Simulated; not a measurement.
Consider the following.

IrO2:
```cif
data_Ir2O4
_chemical_formula_sum 'Ir2 O4'
_space_group_name_H-M_alt 'P42/mnm'
_space_group_IT_number 136
_space_group_name_Hall '-P 4n 2n'
_cell_length_a 4.52834
_cell_length_b 4.52834
_cell_length_c 3.18077
_cell_angle_alpha 90.000
_cell_angle_beta 90.000
_cell_angle_gamma 90.000
loop_
_atom_site_label
_atom_site_type_symbol
_atom_site_symmetry_multiplicity
_atom_site_Wyckoff_symbol
_atom_site_fract_x
_atom_site_fract_y
_atom_site_fract_z
_atom_site_occupancy
Ir1 Ir 2 a 0.00000 0.00000 0.00000 1
O1 O 4 f 0.30856 0.30856 0.00000 1
```

This is the PBE-relaxed structure.

Q: All from DFT-PBE with PAW potentials, unless another level is named. Estimate the electronic character.

A: metallic (no gap).

Q: Predict the density of states at the Fermi level.

A: 0.51 states/eV per atom (mean over ±0.08 eV).

Q: Next, the formation energy from the elements (no fitted shifts)?

A: -0.77 eV/atom.

Q: What about the gap with spin–orbit coupling?

A: none (metallic).

Space group P4_2/mnm (rutile). The cell was relaxed with PBE under the symmetry of its start. No spin polarisation was allowed. The references are the lowest solids computed at this level, not always the standard phases (solids in place of the gases). Spin–orbit coupling is left out wherever it is not named.

Potentials: the earlier of the program's two PAW sets.
